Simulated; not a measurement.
Formation energies at 0 K from LDA in a plane-wave PAW code, against the elements in the same set-up, with no fitted corrections:

| phase | ΔH_f (eV/atom) |
|---|---|
| AlPt3, Cu3Au type | -0.720 |
| Al3Pt2, La2O3 or Ni2Al3 type | -1.026 |
| Al2Pt, fluorite or antifluorite type | -0.912 |
| AlPt, CsCl type | -0.957 |

Q: Is AlPt, CsCl type stable against these phases and the elements?

A: The lowest competing mixture is 0.71 Al3Pt2 + 0.29 AlPt3 (fractions of atoms) at -0.939 eV/atom, so it lies 18 meV/atom below it and is stable within this set. That doesn't make it the ground state: AlPt's known ambient phase is the FeSi type (B20), which is not among the phases compared here. The full set behind this holds at least three quarters of the ordered compounds of these elements in the selection from the Crystallography Open Database that was checked; others could change the result.

Standing as an ambient phase not checked: AlPt3, Cu3Au type; Al3Pt2, La2O3 or Ni2Al3 type. All cells were relaxed under the symmetry of their starts (and spin orders); stability against distortions was not tested throughout. Rows with no word on spin ran without spin polarisation. Scalar-relativistic: spin–orbit coupling is off unless named, which matters more the heavier the elements.

Potentials: the later of the program's two PAW sets.

Formation energies count from the lowest solids of the elements computed at the same level, not from gases.
